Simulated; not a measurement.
Computed energy against volume: MgO (space group P6_3/mmc)

MgO (space group P6_3/mmc)

```
MgO
1.0
    3.49395     0.00000     0.00000
   -1.74697     3.02585     0.00000
    0.00000     0.00000     4.19407
Mg O
2 2
Cartesian
  1.74697   1.00862   3.14555
  0.00000   2.01723   1.04852
  1.74697   1.00862   1.04852
  0.00000   2.01723   3.14555
```

This relaxed cell (volume V₀) is scaled evenly in all directions, its shape held. Symmetry pins the atoms to their sites.

The numbers are results of PBEsol (plane waves to 420 eV, PAW, scalar-relativistic), not measurements. k mesh 11×11×8 (Γ-centred), Fermi-Dirac smearing 0.05 eV. Energies are smeared free energies. Compression counts positive. With the shape held, the modulus is that of even scaling; a crystal free to change shape is softer. MgO was relaxed with its symmetry unable to fall. This structure of MgO comes from the Materials Project and wasn't matched to a measured cell, so whether it has been observed is unchecked; the measured ambient cells at hand have space group No. 225. ΔE is measured from the relaxed starting cell.

```json
[
 {"V (Å³/atom)": "9.311", "ΔE (kJ/mol of atoms)": "14.94", "P (GPa)": "32.4"},
 {"V (Å³/atom)": "9.607", "ΔE (kJ/mol of atoms)": "9.85", "P (GPa)": "25.0"},
 {"V (Å³/atom)": "9.903", "ΔE (kJ/mol of atoms)": "5.99", "P (GPa)": "18.5"},
 {"V (Å³/atom)": "10.198", "ΔE (kJ/mol of atoms)": "3.21", "P (GPa)": "12.9"},
 {"V (Å³/atom)": "10.494", "ΔE (kJ/mol of atoms)": "1.36", "P (GPa)": "8.0"},
 {"V (Å³/atom)": "10.789", "ΔE (kJ/mol of atoms)": "0.32", "P (GPa)": "3.7"},
 {"V (Å³/atom)": "11.085", "ΔE (kJ/mol of atoms)": "0.00", "P (GPa)": "0.0"},
 {"V (Å³/atom)": "11.381", "ΔE (kJ/mol of atoms)": "0.29", "P (GPa)": "-3.3"},
 {"V (Å³/atom)": "11.676", "ΔE (kJ/mol of atoms)": "1.13", "P (GPa)": "-6.1"},
 {"V (Å³/atom)": "11.972", "ΔE (kJ/mol of atoms)": "2.44", "P (GPa)": "-8.6"},
 {"V (Å³/atom)": "12.268", "ΔE (kJ/mol of atoms)": "4.17", "P (GPa)": "-10.8"},
 {"V (Å³/atom)": "12.563", "ΔE (kJ/mol of atoms)": "6.25", "P (GPa)": "-12.6"},
 {"V (Å³/atom)": "12.859", "ΔE (kJ/mol of atoms)": "8.66", "P (GPa)": "-14.3"}
]
```

Key numbers:

- Pressure at the smallest volume: 32.4 GPa
- Energy cost of the largest compression: 154.9 meV/atom
- Energy cost of the largest expansion: 89.7 meV/atom
- Bulk modulus at fixed cell shape B₀ (third-order Birch-Murnaghan fit): 130 GPa
- Pressure derivative B₀′ (fit): 4.1
- Equilibrium volume of the fit: 11.09 Å³/atom
- Pressure for 5 % compression (fit): 7.4 GPa

(A scan under strain: stresses follow from slopes of the energy per volume, elastic moduli from its curvatures.)
